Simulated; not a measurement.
ZrSi₂ in space group Cmcm (No. 63; Zr on 4c, Si on 4c, Si on 4c) is relaxed with the unnamed program at the PBE level (PAW). What lattice parameters of the conventional cell result?

a = 3.706 Å, b = 14.799 Å, c = 3.677 Å.

Give the free coordinates with the occupied sites.

In one choice of origin and axes:

| atom | site | symmetry | x | y | z |
|---|---|---|---|---|---|
| Zr | 4c | m2m | 0.0000 | 0.1054 | 0.7500 |
| Si | 4c | m2m | 0.0000 | 0.5531 | 0.2500 |
| Si | 4c | m2m | 0.0000 | 0.2503 | 0.2500 |

Is it a metal or does it have a gap at this level?

No gap at this level.

Symmetry was held in the PBE relaxation. No spin polarisation was allowed. Scalar-relativistic: spin–orbit coupling is off unless named, which matters more the heavier the elements.

Potentials: the later of the program's two PAW sets.
